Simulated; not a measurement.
The cell whose phonons are given is a generated cell of NbAs: the first start was made by placing the elements on the sites of a structure type, and the end was not matched to a known phase here, so it may be hypothetical.

Phonons of a relaxed structure of NbAs by density-functional perturbation theory (low response-accuracy setting, no LO–TO term) at Γ and zone-boundary points with q components 0 or ½ of the primitive reciprocal vectors. Computed with r2SCAN (plane waves to 500 eV, PAW, scalar-relativistic). Γ-centred k-mesh 12×12×12, Fermi–Dirac smearing 0.05 eV. The values are rounded to 5 cm⁻¹; in metals and narrow-gap cells they move by 10 % and more with mesh and smearing.

```
NbAs
1.0
    3.42712     0.00000     0.00000
   -1.71356     2.96797     0.00000
    0.00000     0.00000     3.46045
Nb As
1 1
Cartesian
  0.00000   0.00000   0.00000
  1.71356   0.98932   1.73023
```

Space group P-6m2 (No. 187), AFLOW prototype AB_hP2_187_d_a (B_h, as in WC).

Q: Are there soft modes? Where, and how strong?

A: No instability shows at these points (nothing beyond 15i cm⁻¹, the threshold used here). Other wavevectors were not sampled, so this does not prove stability.

Q: Give the phonon wavenumbers.

A: 
```csv
q,wavenumbers (cm⁻¹; i marks imaginary)
Γ,"0 (×3), 245, 265 (×2)"
"M (½, 0, 0)","110, 190, 215, 245 (×3)"
"A (0, 0, ½)","180 (×2), 200 (×2), 245, 250"
"L (½, 0, ½)","140, 155, 205, 215, 275, 285"
```

No spin polarisation in the result.
